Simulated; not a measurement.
### Question
Each is relaxed and computed with an electronic-structure code at the PBEsol level (PAW). Which is the only one with a gap?
(A) GaAs, CsCl type
(B) BP, CsCl type
(C) BAs, P6_222 (B on 3d, As on 3c)
(D) InAs, zinc blende

### Answer
C, BAs, P6_222 (B on 3d, As on 3c). BAs: gap 0.31 eV (indirect); GaAs: metal; InAs: metal (PBEsol closes its gap; real InAs is a narrow-gap semiconductor); BP: metal. Constructed cells (a structure type filled with these elements, in neither database checked): GaAs, CsCl type. Typed or built starts, not in the databases checked: BAs, P6_222 (B on 3d, As on 3c); BP, CsCl type. Not the usual ambient phase: BAs, P6_222 (B on 3d, As on 3c); GaAs, CsCl type; BP, CsCl type. Unstable at this level: GaAs, CsCl type; BP, CsCl type. All cells were relaxed under the symmetry of their starts (and spin orders); stability against distortions was not tested throughout. Scalar-relativistic: spin–orbit coupling is off unless named, which matters more the heavier the elements.

Potentials: the earlier of the program's two PAW sets. The files were generated under PBE; for other functionals the program regenerates the frozen cores, and for LDA and PBEsol the local potential too.
